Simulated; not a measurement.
Here is the system:

K$_{3}$IO:
```xyz
5
Lattice="5.3755 0.0000 0.0000 0.0000 5.3755 0.0000 0.0000 0.0000 5.3755" Properties=species:S:1:pos:R:3 pbc="T T T"
K      2.6877     0.0000     0.0000
K      0.0000     2.6877     0.0000
K      0.0000     0.0000     2.6877
I      2.6877     2.6877     2.6877
O      0.0000     0.0000     0.0000
```

This is the PBE-relaxed structure.

Problem. All from PBE in a plane-wave PAW code, unless another level is named. Give the band gap.

Solution. 1.04 eV (direct).

Problem. Give the formation energy from the elements (no fitted shifts).

Solution. -1240 meV/atom.

Problem. And the valence-band maximum?

Solution. at Γ.

Space group Pm-3m (anti-perovskite). The first step of the workflow began from a Materials Project structure, measured or hypothetical; the Crystallography Open Database files this formula in space group No. 221, but the cells were not matched. Its standing as an ambient phase is unchecked. The PBE relaxation kept the symmetry of its start; whether a distortion lowers the energy is not shown. The references are the lowest solids computed at this level, not always the standard phases (solids in place of the gases). Spin–orbit coupling is left out wherever it is not named.

Potentials: the later of the program's two PAW sets.
